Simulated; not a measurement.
**Computed properties of TaRu**

TaRu:
```
CELL_PARAMETERS angstrom
      3.05622     0.00000     0.00000
      0.00000     3.05622     0.00000
      0.00000     0.00000     3.42403
ATOMIC_POSITIONS crystal
  Ta 0.50000 0.50000 0.50000
  Ru 0.00000 0.00000 0.00000
```

Space group P4/mmm (No. 123), L1₀ or tetragonal B2; conventional cell a = b = 3.056 Å, c = 3.424 Å, α = β = γ = 90.00°.

Method: plane-wave PAW PBE. Geometry: relaxed at this level of theory. Other levels are named where they apply.

### Cell and energy

* **Volume per atom**: 15.99 Å³
* **Density**: 14.64 g/cm³
* **Formation energy from the elements (no fitted shifts)**: -0.31 eV/atom

### Electronic structure

* **Electronic character**: metallic (no gap)
* **Density of states at the Fermi level**: 1.0 states/eV per atom (mean over ±0.08 eV)
* **Gap with spin–orbit coupling**: none (metallic)

### Mechanics

* **Bulk modulus (Birch–Murnaghan fit)**: 251 GPa
* **Pressure derivative B′**: 4.3
* **Elastic constants (relaxed ions, GPa)**: C11 = 377, C12 = 185, C13 = 201, C33 = 346, C44 = 66.5, C66 = 65.8
* **Mechanical stability**: stable (all eigenvalues of C positive)
* **Hill bulk and shear moduli**: 253 and 73.3 GPa
* **Young's modulus**: 200 GPa
* **Poisson's ratio**: 0.37
* **Debye temperature from the elastic constants**: 298 K

### Phonons

- Highest zone-centre frequency: 147 cm⁻¹
- Zone-centre stability: no imaginary mode at Γ

### Charges

- Bader charges = Ta +1.10, Ru -1.10 e

The workflow started from a Materials Project entry (that database holds measured and hypothetical structures alike); the Crystallography Open Database files this formula in space group No. 123, but the cells were not matched. Whether it is the stable phase at ambient conditions was not checked. The cell was relaxed with PBE under the symmetry of its start. No spin polarisation was allowed. As this level gives no gap, shear constants depend on the k-mesh and smearing (Fermi–Dirac, 0.1 eV here). As this level gives no gap, phonon frequencies hold no LO–TO term and depend on the k-mesh and smearing (Fermi–Dirac, 0.1 eV here). Axis ratios of metals converge slowly with the k-mesh, so a and c are less sure than the volume. The references are the lowest solids computed at this level, not always the standard phases. Scalar-relativistic: spin–orbit coupling is off unless named, which matters more the heavier the elements.

Potentials: the later of the program's two PAW sets.
